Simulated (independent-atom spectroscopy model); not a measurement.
Calculated: angle-resolved photoelectron peak ratio of a uniform film on a substrate, with effective attenuation lengths from TPP-2M inelastic mean free paths (nominal band gaps) corrected for elastic scattering by the single-scattering albedo, Dirac-Hartree-Slater cross sections, magic-angle geometry in the dipole approximation. Angles are from the surface normal. Film AlAs (3.53 g/cm³) on SiO₂ (2.2 g/cm³), photon energy 9251.7 eV, peaks As 2s (film) and Si 1s (substrate).

Attenuation lengths: 12.1 nm for the film peak in the film, 11.7 nm for the substrate peak in the film and 15.2 nm in the substrate.

Q: The model is R = R∞·[1 − exp(−d/(L_f cos θ))]/exp(−d/(L_s cos θ)), with L_f and L_s the lengths of the film and substrate peaks in the film, and R∞ = 1.090 the ratio of the two bulk signals. How thick is the film?

| emission angle (°) | film/substrate ratio |
| --- | --- |
| 0 | 0.0367 |
| 10 | 0.0373 |
| 20 | 0.0391 |
| 30 | 0.0425 |
| 40 | 0.0482 |
| 45 | 0.0523 |
| 50 | 0.0576 |
| 55 | 0.0648 |

A: d = 0.40 nm. At normal emission 1 − exp(−d/L_f) = 0.0325 and exp(−d/L_s) = 0.966, which gives R ≈ 0.0367.
